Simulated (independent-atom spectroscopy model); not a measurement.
X-ray reflectivity of Ti / MgO / GaN

Simulated: specular X-ray reflectivity by Parratt recursion with Névot-Croce roughness and Henke factors; no beam divergence or background; θ is the grazing angle of incidence, not 2θ. Photon energy 8047.8 eV; layers from the top.

```
layer  density (g/cm³)  thickness (nm)  roughness of its top (nm)
   Ti             4.19            12.4                       0.75
  MgO             3.52            41.9                       0.38
  GaN             6.15       substrate                       0.91
```

```csv
θ (°),log₁₀ R
0.07,-0.02
0.09,-0.02
0.11,-0.03
0.13,-0.04
0.15,-0.05
0.17,-0.05
0.19,-0.07
0.21,-0.08
0.23,-0.10
0.25,-0.13
0.27,-0.21
0.29,-0.23
0.31,-0.95
0.33,-0.37
0.35,-1.11
0.37,-0.82
0.39,-1.74
0.41,-1.54
0.43,-1.38
0.45,-2.19
0.47,-2.13
0.49,-1.78
0.51,-2.26
0.53,-2.70
0.55,-2.05
0.57,-2.16
0.59,-2.84
0.61,-2.49
0.63,-2.25
0.65,-2.54
0.67,-3.15
0.69,-2.70
0.71,-2.61
0.73,-3.06
0.75,-3.57
0.77,-3.00
0.79,-3.03
0.81,-3.68
0.83,-3.59
0.85,-3.16
0.87,-3.28
0.89,-3.83
0.91,-3.53
0.93,-3.26
0.95,-3.42
0.97,-3.90
0.99,-3.71
1.01,-3.50
1.03,-3.69
1.05,-4.27
1.07,-4.09
1.09,-3.88
1.11,-4.14
1.13,-4.84
1.15,-4.34
1.17,-4.14
1.19,-4.42
1.21,-4.76
1.23,-4.31
1.25,-4.18
```

The reflectivity stays below one half from 0.31° on. Away from its ends the grid shows 14 minima deeper than 0.02 in log₁₀ R, and log₁₀ R is -4.2 at 1.25°.
